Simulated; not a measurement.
Unnamed-code input:

Unnamed-code input:
```yaml
crystal:
  lattice:
    - [-2.1887914624, 2.1887914624, 3.2745790887]
    - [2.1887914624, -2.1887914624, 3.2745790887]
    - [2.1887914624, 2.1887914624, -3.2745790887]
  atoms:
    - { symbol: Si, position: [0.0, 0.0, 0.0] }
    - { symbol: C, position: [0.75, 0.25, 0.5] }
    - { symbol: O, position: [0.413595957, 0.2769631202, 0.4273231751] }
    - { symbol: O, position: [0.8496399451, 0.9862727819, 0.5726768249] }
    - { symbol: O, position: [0.7230368798, 0.1503600549, 0.1366328368] }
    - { symbol: O, position: [0.0137272181, 0.586404043, 0.8633671632] }
kpoints:
  mp_grid: { grid: [9, 9, 9] }
basis: { xc_grid: 2 }
hamiltonian:
  xc: pbesol
  pseudopotentials: { paw: { folder: ./paw }, kind: paw }
scf:
  occupations: { method: gaussian, width: 0.01 }
relax:
  f_tol: 0.002
  max_steps: 60
  cell: { stress_tol: 0.03 }
output: { eigenvalues: true }
```

Output (shortened):

```
Relaxation: its limit of steps is 60 (relax.max_steps)
Pseudopotentials: kind: paw
Pseudopotential: Si, paw, valence charge 4
Pseudopotential: C, paw, valence charge 4
Pseudopotential: O, paw, valence charge 6
Functional definition: PBEsol
Crystal: 6 atoms, lattice volume = 62.752 Å³
Basis set: ecut = 420 eV, 1251 PW (Γ), exchange–correlation on 64×64×64 points (8 copies of the dense FFT grid, shifted against one another)
Bands: 22, of which v1, the nominal top of the filled ones, is band 16 counted from 1 (15 counted from 0)
Symmetry: 4 space group operations
Space group: I-4 (ITA 82), of the structure as read, at distance tolerance 4.0e-5 Å
k-points: 105 of 729 (time reversal used)
PAW frozen core: Si, regenerated for the run's functional, and the local potential with it
PAW frozen core: C, regenerated for the run's functional, and the local potential with it
PAW frozen core: O, regenerated for the run's functional, and the local potential with it
Initial density: superposition of atomic densities (chi_scale 0.1, normalization cell, long waves kept (reshape's long-wave potential 0.01 eV rms))
Initial wavefunctions: pseudopotential atomic-orbital guess
Eigensolver: davidson
Functional: x = pbesol(κ = 0.804, μ = 0.12345679012345678), c = pbesol(β = 0.046)
SCF iter   1: F=—  HF=-3114.846526 eV  |F-HF|=—  |Δ(HF+E_count)|=         —  Δρ=1.27e-1  dr2=7.53e0  ethr=3.10e-3  ⟨swp⟩=6.6  Hψ=13124  notcnv=0
all-band conjugate gradients solve this SCF's bands
preconditioner: auto → none
SCF iter   2: F=—  HF=-3113.031944 eV  |F-HF|=—  |Δ(HF+E_count)|=    1.81e0  Δρ=6.17e-2  dr2=9.54e-1  ethr=3.10e-3  ⟨swp⟩=3.0  Hψ=5802  notcnv=0  defer=156
SCF iter   3: F=—  HF=-3112.806963 eV  |F-HF|=—  |Δ(HF+E_count)|=   2.25e-1  Δρ=2.23e-2  dr2=1.11e-1  ethr=2.98e-3  ⟨swp⟩=2.8  Hψ=4917  notcnv=0  defer=172
SCF iter   4: F=—  HF=-3112.817092 eV  |F-HF|=—  |Δ(HF+E_count)|=   1.01e-2  Δρ=3.18e-3  dr2=3.26e-3  ethr=3.47e-4  ⟨swp⟩=2.0  Hψ=2767  notcnv=0  defer=173
SCF iter   5: F=—  HF=-3112.817667 eV  |F-HF|=—  |Δ(HF+E_count)|=   5.74e-4  Δρ=5.89e-4  dr2=2.18e-4  ethr=1.02e-5  ⟨swp⟩=3.0  Hψ=4266  notcnv=0  defer=173
SCF iter   6: F=—  HF=-3112.817650 eV  |F-HF|=—  |Δ(HF+E_count)|=   1.67e-5  Δρ=1.64e-4  dr2=4.57e-6  ethr=6.80e-7  ⟨swp⟩=2.0  Hψ=3832  notcnv=0  defer=173
SCF iter   7: F=—  HF=-3112.817656 eV  |F-HF|=—  |Δ(HF+E_count)|=   5.39e-6  Δρ=2.04e-5  dr2=9.76e-8  ethr=3.13e-10  ⟨swp⟩=11.9  Hψ=14835  notcnv=0
SCF iter   8: F=-3112.817656 eV  HF=-3112.817656 eV  |F-HF|=2.05e-9  |Δ(HF+E_count)|=   8.62e-8  Δρ=3.16e-6  dr2=2.38e-9  ethr=3.05e-10  ⟨swp⟩=3.0  Hψ=8624  notcnv=0
SCF 1 converged in 8 iterations: F = -3112.817656 eV  dr2 = 2.38e-9
relax step   1: F+E_penalty+E_count = -3112.81765568 eV  Δ(F+E_penalty+E_count) = +0.000e0 eV  max|allowed force component| = 9.200e-4 eV/Å  Δτ_max = 0.0000 Å  P = +0.009 GPa  Ω = 62.752 Å³  (8 SCF iters, dr2 threshold 1.00e-7 eV, accepted)
Crystal: 6 atoms, lattice volume = 62.752 Å³
Initial density: handed on by an earlier stage of this run
Initial wavefunctions: pseudopotential atomic-orbital guess (no wavefunctions were taken with the density)
iter 1 solved again at ethr=9.40e-7 eV; its pass at ethr=3.10e-3 eV (dr2=3.01e-4 eV) is discarded
SCF iter   1: F=—  HF=-3112.817657 eV  |F-HF|=—  |Δ(HF+E_count)|=         —  Δρ=3.99e-6  dr2=4.62e-9  ethr=9.40e-7  ⟨swp⟩=3.4  Hψ=20593  notcnv=0
preconditioner: auto → none
SCF iter   2: F=—  HF=-3112.817656 eV  |F-HF|=—  |Δ(HF+E_count)|=   1.71e-6  Δρ=2.24e-6  dr2=2.54e-9  ethr=1.44e-11  ⟨swp⟩=4.1  Hψ=6288  notcnv=0
SCF iter   3: F=—  HF=-3112.817656 eV  |F-HF|=—  |Δ(HF+E_count)|=  2.68e-10  Δρ=1.21e-6  dr2=4.46e-10  ethr=7.94e-12  ⟨swp⟩=2.3  Hψ=3606  notcnv=0
SCF iter   4: F=—  HF=-3112.817656 eV  |F-HF|=—  |Δ(HF+E_count)|=  4.54e-10  Δρ=4.90e-7  dr2=7.38e-11  ethr=1.39e-12  ⟨swp⟩=2.0  Hψ=3990  notcnv=0
SCF iter   5: F=—  HF=-3112.817656 eV  |F-HF|=—  |Δ(HF+E_count)|=  1.91e-11  Δρ=2.33e-7  dr2=2.37e-11  ethr=1.00e-12  ⟨swp⟩=6.1  Hψ=10555  notcnv=0
SCF iter   6: F=-3112.817656 eV  HF=-3112.817656 eV  |F-HF|=2.73e-12  |Δ(HF+E_count)|=  6.37e-12  Δρ=7.48e-8  dr2=3.10e-12  ethr=1.00e-12  ⟨swp⟩=6.0  Hψ=10410  notcnv=0
SCF 2 converged in 6 iterations: F = -3112.817656 eV  dr2 = 3.10e-12
relax step   2: F+E_penalty+E_count = -3112.81765568 eV  Δ(F+E_penalty+E_count) = -5.602e-10 eV  max|allowed force component| = 9.283e-4 eV/Å  Δτ_max = 0.0000 Å  P = +0.009 GPa  Ω = 62.752 Å³  stress off target by 1.27e-2 GPa  SCF on the basis re-selected at this cell (its energy is not comparable with the rows above)  (6 SCF iters)
basis re-selected at this cell: Δ(F+E_penalty+E_count) = -5.602e-10 eV, ΔP = +0.000 GPa vs the last step
the relaxation is at rest under the 4 symmetry operations that the run kept from its start: a minimum is not shown …
SCF converged after 6 iterations
Stability not checked (too_few_readings)
Free energy (F): -3112.817656 eV
Harris-Foulkes:  -3112.817656 eV  (|F-HF|=2.73e-12)
Internal energy: -3112.817656 eV  (E = F + TS)
E sigma→0 (E₀):  -3112.817656 eV
Fermi energy:    6.449069 eV
--- Per-component energies (eV) ---
  E_band       = -146.633593
  E_kinetic    = 812.608437
  E_local      = -2031.360791  (includes V_loc(G=0)·N_el)
  E_nonlocal   = 256.108516
  E_hartree    = 734.932826
  E_xc         = -384.705373
  E_vxc        = -467.541179  (∫ρ·V_xc dr)
  E_paw        = -1224.545479  (= ΣΔE_a)
  E_vpaw       = -186.317418  (= ΣTr[D̂ρ^β])
  E_aug_tail   = 0.003215  (compensation charges beyond the density's cutoff)
  E_ewald      = -1276.052821
  E_core_change = 0.193813  (= ΣΔE_core)
  E_smearing   =  0.000000  (= −TS)
  E_closure    = 0.000000  (closes the sum)
  Σ components = -3112.817656   (vs F -3112.817656, Δ=0.00e0)
  [band-id]    e_kinetic+e_local+e_nonlocal+2·e_hartree+e_vxc+e_vpaw+e_augmentation_tail = -146.633568   (vs E_band -146.633593, Δ=2.53e-5)
--- Forces (eV/Å), atoms counted from 1 ---
  atom   1  Si     0.00000000     0.00000000     0.00000000
  atom   2  C      0.00000000     0.00000000     0.00000000
  atom   3  O      0.00036812    -0.00037995    -0.00092834
  atom   4  O     -0.00036812     0.00037995    -0.00092834
  atom   5  O     -0.00037995    -0.00036812     0.00092834
  atom   6  O      0.00037995     0.00036812     0.00092834
  max |Σ_I F_I| component: 8.67e-17 eV/Å
--- Stress (GPa, compression-positive) ---
        0.012706      -0.000009       0.000000
        0.000009       0.012706       0.000000
        0.000000       0.000000       0.000798
  P = ⅓ Tr σ = 0.0087 GPa (0.087 kbar)
  The stress holds the Pulay correction. Without it, at fixed plane waves, as pw.x and ABINIT print it: P = -0.5072 GPa
  The stress includes an estimate of the error left by incomplete SCF convergence (largest component  0.0000 GPa; it does not cover the PAW one-centre terms).
--- Band table (eV; the first three rows and the last of 105) ---
  k-point 0: bands = ["-19.0160", "-14.9399", "-14.9399", "-14.6617", "-8.4899", "-4.6488", "-4.6488", "-3.9176", "-0.3908", "0.7485", "1.1733", "1.8273", "1.8273", "2.0318", "2.6319", "2.6319", "9.9357", "11.2689", "13.3008", "13.3008", "14.8313", "15.8848"]
  k-point 1: bands = ["-18.9632", "-15.0546", "-14.9503", "-14.6863", "-8.3292", "-4.7685", "-4.5544", "-3.8483", "-0.4258", "0.8040", "1.2275", "1.6250", "1.7992", "1.9439", "2.6388", "2.6626", "10.2589", "11.4050", "13.0694", "13.3075", "14.7653", "15.6327"]…
  k-point 2: bands = ["-18.8190", "-15.3398", "-14.9736", "-14.7565", "-7.8976", "-5.0614", "-4.3003", "-3.7156", "-0.5013", "0.8840", "0.9884", "1.3464", "1.7405", "1.9444", "2.6801", "2.7327", "11.0054", "11.6655", "12.6154", "13.4917", "14.5537", "15.1830"]…
  k-point 104: bands = ["-18.4424", "-15.9034", "-15.0596", "-15.0442", "-6.1810", "-5.3320", "-3.8745", "-3.8038", "-0.2150", "-0.1790", "0.4149", "0.8812", "1.0975", "1.7983", "2.9484", "2.9535", "11.9896", "12.2005", "12.5268", "12.6411", "14.1185", "16.1491"]
  band table: 22 of 22 bands, residual norms ≤ 1.0e-3 eV
--- Relaxed structure (1 steps of the walk, 1 accepted, 1 SCFs on fresh bases) ---
  F+E_penalty+E_count = -3112.81765568 eV   max|allowed force component| = 9.283e-4 eV/Å   (the final SCF, on the basis selected at the relaxed cell)
to start a new deck from the relaxed geometry:
  cell:  # Å, volume = 62.7515 Å³
    - [-2.1887914624, 2.1887914624, 3.2745790887]
    - [2.1887914624, -2.1887914624, 3.2745790887]
    - [2.1887914624, 2.1887914624, -3.2745790887]
  atoms:
    - { symbol: Si, position: [0.0, 0.0, 0.0] }
    - { symbol: C, position: [0.75, 0.25, 0.49999999999999994] }
    - { symbol: O, position: [0.413595957, 0.2769631202, 0.4273231751] }
    - { symbol: O, position: [0.8496399450999998, 0.9862727819, 0.5726768249] }
    - { symbol: O, position: [0.7230368798, 0.15036005490000004, 0.1366328368] }
    - { symbol: O, position: [0.013727218100000022, 0.586404043, 0.8633671632] }
```

Cost: around 60 core-seconds (rough) on shared cores.

The start of the workflow was typed in or built on a structure type; neither database checked (COD, Materials Project) lists it. Its standing as an ambient phase is unchecked. The cell was relaxed with PBEsol under the symmetry of its start; of distortions, only those at the zone centre were tested.

Potentials: the earlier of the program's two PAW sets. The files were generated under PBE; for other functionals the program regenerates the frozen cores, and for LDA and PBEsol the local potential too.

The unnamed code is a plane-wave DFT program.
